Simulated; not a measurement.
Run, B2Mo2Ru

input.yaml

```yaml
crystal:
  lattice:
    - [0.0, 0.0, 3.248896]
    - [3.611587, -2.324289, 1.624448]
    - [3.611587, 2.324289, -1.624448]
  atoms:
    - { symbol: Ru, position: [0.0, 0.0, 0.0] }
    - { symbol: Mo, position: [0.5, 0.7, 0.7] }
    - { symbol: Mo, position: [0.5, 0.3, 0.3] }
    - { symbol: B, position: [0.8, 0.7, 0.3] }
    - { symbol: B, position: [0.2, 0.3, 0.7] }
  symmetry: { tolerance: 0.0003 }
kpoints:
  mp_grid: { grid: [8, 8, 8], shift: [0, 0, 0] }
  band_path:
    path:
      - [0.0, 0.0, 0.0]
      - [0.0, -0.5, -0.5]
      - [-0.39884544, -0.69942272, -0.30057728]
      - [-0.60115456, -0.30057728, 0.30057728]
      - [0.0, 0.0, 0.0]
      - [0.0, 0.3535438, -0.3535438]
      - [0.0, -0.3535438, -0.6464562]
      - [0.0, -0.5, -0.5]
      - [0.0, 0.0, 0.0]
      - [-0.5, -0.5, 0.0]
      - [-0.5, -0.25, -0.25]
    npoints: 6
magnetization:
  spin_polarized: false
scf:
  occupations: { method: methfessel_paxton, width: 0.1578 }
  lower_state_search: "off"
  max_iter: 200
hamiltonian:
  pseudopotentials: { kind: paw }
  xc: pbe
basis:
  ecutwfc: 420
  fft_grid_basis: typed
output:
  forces: true
  stress: true
  eigenvalues: true
  bader: true
  populations: true
  elf: true
  write_potential: true
  volumetric_format: npy
  dos:
    e_range: [-12, 8]
    de: 0.05
    projected: { site_lists: { B: [B], Mo: [Mo], Ru: [Ru] } }
checkpoint:
  read: saved_state
```

The run starts from an earlier solution of this cell. 

Output (shortened):

```
Free energy (F): -16104.2237 eV
Harris-Foulkes:  -16104.2237 eV  (|F-HF|=6.59e-9)
Internal energy: -16104.2214 eV  (E = F + TS)
E sigma→0 (E₀):  -16104.2231 eV
Entropy (-TS):   -0.0023 eV (-0.466 meV/atom)
Fermi energy:    20.8561 eV
--- Per-component energies (eV) ---
  E_band       = -135.1117
  E_kinetic    = 1499.8282
  E_local      = -3085.0995  (includes V_loc(G=0)·N_el)
  E_nonlocal   = 650.3157
  E_hartree    = 1046.5744
  E_xc         = -625.6778
  E_vxc        = -778.8722  (∫ρ·V_xc dr)
  E_paw        = -10020.2510  (= ΣΔE_a)
  E_vpaw       = -514.4358  (= ΣTr[D̂ρ^β])
  E_aug_tail   =  0.0000  (compensation charges beyond the density's cutoff)
  E_ewald      = -5569.9112
  E_smearing   = -0.0023  (= −TS)
--- Forces (eV/Å), atoms counted from 1 ---
  atom   1  Ru     0.0000     0.0000     0.0000
  atom   2  Mo    -0.2621     0.0000     0.0000
  atom   3  Mo     0.2621     0.0000     0.0000
  atom   4  B      0.0000     0.8591     0.0000
  atom   5  B      0.0000    -0.8591     0.0000
--- Stress (GPa, compression-positive) ---
       11.1760       0.0000       0.0000
        0.0000      11.8149       0.0000
        0.0000       0.0000       6.3510
  P = ⅓ Tr σ = 9.7807 GPa (97.807 kbar)
--- Löwdin populations: 5 sites ---
  site symbol       q [e]
     0     Ru     15.6093
     1     Mo     13.5477
     2     Mo     13.5477
     3      B      3.5571
     4      B      3.5571
  spilling = 0.0036 (of n_electrons = 50.0000)
--- Bader charges: 5 sites ---
  site symbol  charge [e]  shift [e]
     0     Ru     -0.4864     0.0043
     1     Mo      0.8132     0.0004
     2     Mo      0.8132     0.0004
     3      B     -0.5700     0.0025
     4      B     -0.5700     0.0025
```

Origin: a known structure type with other elements, at an estimated volume, so it need not be a known compound. Caveats: wide smearing.

Cost: the run behind this (5 atoms in its input) took 41 s of wall time on one thread (processor not recorded). The program was a development build.
